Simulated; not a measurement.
**How the vibrations of CoO change with volume**

All numbers below come from DFT PBE+U, scalar-relativistic, plane waves, PAW. Cutoff 420 eV, 12×12×12 k-points (Γ-centred), Gaussian smearing of 0.02 eV. U_eff = 3.32 eV on Co d. Collinear spin, site moments 2.6, 0.2 μB. Phonons by linear response, acoustic sum rule imposed.

The cell, relaxed at this level:
```yaml
crystal:
  lattice:
    - [1.53691, 0.88734, 2.47343]
    - [-1.53691, 0.88734, 2.47343]
    - [0.00000, -1.77468, 2.47343]
  atoms:
    - { symbol: Co, position: [0.00000, 0.00000, 0.00000] }
    - { symbol: O, position: [0.50000, 0.50000, 0.50000] }
```

The magnetic state is the one reached from the starting moments and may not be the lowest.

Cells at 0.98 and 1.02 times the equilibrium volume were relaxed in shape and atoms as far as symmetry leaves them free; γ = −d ln ν / d ln V, modes matched by rank.

Problem. Give the optical frequencies at Γ without the LO field (cm⁻¹) at the three volumes and the mode Grüneisen parameters.

Solution.
| 0.98 V | V | 1.02 V | γ | degeneracy |
| --- | --- | --- | --- | --- |
| 238 | 217 | 197 | 4.73 | 1 |
| 318 | 300 | 283 | 2.90 | 2 |

Problem. What pressures hold the two strained cells, and what bulk modulus follows?

Solution. 3.58 GPa at 0.98 V and -3.21 GPa at 1.02 V, so B = −dP/d ln V ≈ 170 GPa.

Problem. How does the gap respond?

Solution. It is 1.24, 1.17 and 1.10 eV at 0.98, 1 and 1.02 V: dE_g/d ln V = -3.6 eV.

Problem. And the dielectric constants (a third of the trace)?

Solution. ε∞: 5.71, 5.72, 5.75; ε0: 20.3, 22.4, 25.1, in order of rising volume.

Wall time of the runs, where recorded: PBE+U fixed-volume relaxation (2 runs, 2 atoms), 33 to 34 s each; PBE+U cell relaxation (2 atoms), 71 s; PBE+U phonon run (3 runs), 7.1 to 7.6 min each. They ran on one thread of Intel Xeon Platinum 8488C (Sapphire Rapids). Launch command: `dft run input.yaml --threads 1 --pin off --max-ram 3072MiB --backend cpu --events-out ev --progress --plain --runs-dir out`. This isn't a like-for-like benchmark. The hosts were shared with other jobs. The program was a development build.
